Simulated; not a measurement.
Mg2H6Os in space group Fm-3m (No. 225; Mg on 8c, H on 24e, Os on 4a) at seven volumes, DFT-PBEsol with PAW potentials, the cell held fixed and cubic and the atoms relaxed at each. One row is withheld.

```tsv
V (Å³/atom)	P (GPa)	gap on the k-mesh (eV)
7.328	9.41	3.36
7.570	?	?
7.812	2.70	3.29
8.053	0.02	3.26
8.295	-2.27	3.22
8.536	-4.27	3.19
8.778	-5.97	3.16
```

Problem. Fit the shown pressures and predict the withheld one.

Solution. P = (3/2)B₀(x^(7/2) − x^(5/2))[1 + (3/4)(B′ − 4)(x − 1)] with x = (V₀/V)^(2/3). Least squares on the six rows gives V₀ = 8.056 Å³/atom, B₀ = 82.5 GPa, B′ = 3.95. At V = 7.570, x = 1.0424 and P = 5.80 GPa. The run itself gave 5.78 GPa.

Problem. Do the same for the gap.

Solution. A parabola in y = ln(V/V₀), fitted to the six rows, has a slope of about -1.1 eV at y = 0 and hardly any curvature. With unrounded coefficients it gives 3.32 eV at y = -0.0622. The run gave 3.32 eV.

The workflow started from a Materials Project entry (that database holds measured and hypothetical structures alike); the Crystallography Open Database copy checked does not list it. Its standing as an ambient phase is unchecked. The cell was relaxed with PBEsol under the symmetry of its start; whether a distortion lowers the energy is not shown. The run is not spin-polarised. Scalar-relativistic: spin–orbit coupling is off unless named, which matters more the heavier the elements.

Potentials: the later of the program's two PAW sets.
